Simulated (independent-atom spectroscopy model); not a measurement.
Simulated: specular X-ray reflectivity by Parratt recursion with Névot-Croce roughness and Henke factors; no beam divergence or background; θ is the grazing angle of incidence, not 2θ. Photon energy 8047.8 eV (λ = 1.5406 Å).

Question: A film of B₄C lies on SiC (density 3.21 g/cm³, roughness 0.13 nm). What thickness, density and surface roughness give this curve?

```
θ (°)  log₁₀ R
 0.07     0.00
 0.09     0.00
 0.11     0.00
 0.13     0.00
 0.15     0.00
 0.17     0.00
 0.19     0.00
 0.21     0.00
 0.23    -0.12
 0.25    -0.08
 0.27    -0.47
 0.29    -1.52
 0.31    -1.34
 0.33    -1.29
 0.35    -2.41
 0.37    -1.80
 0.39    -1.71
 0.41    -2.46
 0.43    -2.35
 0.45    -2.02
 0.47    -2.40
 0.49    -3.05
 0.51    -2.39
 0.53    -2.42
 0.55    -3.13
 0.57    -2.96
 0.59    -2.60
 0.61    -2.87
 0.63    -3.64
 0.65    -3.00
 0.67    -2.86
 0.69    -3.32
 0.71    -3.74
 0.73    -3.13
 0.75    -3.14
 0.77    -3.78
 0.79    -3.75
 0.81    -3.28
 0.83    -3.43
 0.85    -4.22
 0.87    -3.78
 0.89    -3.46
 0.91    -3.72
 0.93    -4.57
 0.95    -3.85
 0.97    -3.64
 0.99    -4.01
 1.01    -4.75
 1.03    -3.94
 1.05    -3.83
```

Answer: The curve was made with thickness 56.2 nm, density 2.48 g/cm³ and roughness 0.58 nm. In a fit the fringe spacing fixes the thickness, the fringe contrast the density (the film is lighter than the substrate, whose critical angle can dominate), and the decay at high angle the roughness. Three successive clear minima on this grid, from 0.85° to 1.01°, give λ/(2Δsin θ) ≈ 55 nm without a refraction correction.
